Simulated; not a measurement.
With DFT-LDA with PAW potentials, Ca3BiN in the anti-perovskite structure (Pm-3m) relaxes to a = 4.780 Å. Bi has 12 nearest neighbours from 3.38 Å (cuboctahedral); N has 6 nearest neighbours from 2.39 Å (octahedral). Its formation energy from the elements is -1.24 eV/atom, with no fitted shifts.

The Kohn–Sham gap is 0.24 eV (direct). The valence maximum lies at Γ and the conduction minimum at Γ.

The bulk modulus is 65.3 GPa. The relaxed-ion elastic constants in GPa are C11 = 140, C12 = 27.9, C44 = 54.4. The elastic constants imply a Debye temperature near 381 K. Without the LO–TO term the highest mode at Γ lies at 314 cm^-1.

The first step of the workflow began from a Materials Project structure, measured or hypothetical; the Crystallography Open Database files this formula in space group No. 221, but the cells were not matched. Whether it is the stable phase at ambient conditions was not checked. The cell was relaxed with LDA under the symmetry of its start; of distortions, only those at the zone centre were tested. The references are the lowest solids computed at this level, not always the standard phases (solids in place of the gases). Spin–orbit coupling is left out wherever it is not named.

Potentials: the later of the program's two PAW sets.
